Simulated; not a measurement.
NbC:
```
NbC
1.0
    0.00000     2.24085     2.24085
    2.24085     0.00000     2.24085
    2.24085     2.24085     0.00000
Nb C
1 1
Cartesian
  0.00000   0.00000   0.00000
  2.24085   2.24085   2.24085
```

Relaxed with r²SCAN. Special points in fractions of this cell's reciprocal vectors: Γ (0.000, 0.000, 0.000); X (0.500, 0.000, 0.500); U (0.625, 0.250, 0.625); K (0.375, 0.375, 0.750); L (0.500, 0.500, 0.500); W (0.500, 0.250, 0.750).

List the band energies nearest the Fermi level at these points for r²SCAN with spin–orbit coupling (plane waves, PAW).

In eV from the Fermi level; about four levels below and three above (degenerate sets whole), none deeper than 8.9 eV; points with the same levels are listed once.

```
k                    below                above
-  -----------------------  -------------------
Γ  -0.36 -0.36 -0.36 -0.36  0.29 0.29 0.29 0.29
X  -1.60 -1.60 -1.46 -1.46  1.94 1.94 3.22 3.22
U  -3.79 -3.79 -0.35 -0.35  2.52 2.52 3.49 3.49
L  -5.47 -5.47 -5.44 -5.44  2.17 2.17 2.17 2.17
W  -4.71 -4.71 -4.56 -4.56  1.54 1.54 1.55 1.55
```

Space group Fm-3m (rock salt). The r²SCAN relaxation kept the symmetry of its start; of distortions, only those at the zone centre were tested. No spin polarisation was allowed.

Potentials: the later of the program's two PAW sets.
